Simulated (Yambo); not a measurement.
Material: a free-standing WS2 monolayer (symmetry P-6m2, slab cell 16.1 Å high); a = 3.159 Å, b = 3.159 Å, c = 16.100 Å, α = 90.00°, β = 90.00°, γ = 120.00° (3 atoms in the cell). The layer was cut from Materials Project entry mp-224 and relaxed with PBE+D3(BJ) in a cell 16.1 Å high, with the Coulomb interaction truncated along z.

With norm-conserving PBE (Quantum ESPRESSO, 74 Ry, no spin-orbit coupling), the gap between the mesh's edge points (K → K) is 1.922 eV.

What does a G0W0 run in Yambo give for it (6×6×1 Γ-centred k mesh, bands 2 to 95 and a 6 Ry block in the screening, 95 bands in G with the Bruneval-Gonze terminator, plasmon pole fitted at 27.2 eV, slab-truncated Coulomb interaction, stochastic integration of W near q = 0)?

The correction is 0.908 eV, giving 2.830 eV, 1.5 times the PBE value.  Convergence of the G0W0 settings was not tested. Spin-orbit coupling is left out, which matters for elements this heavy: edges can move by tenths of an eV.
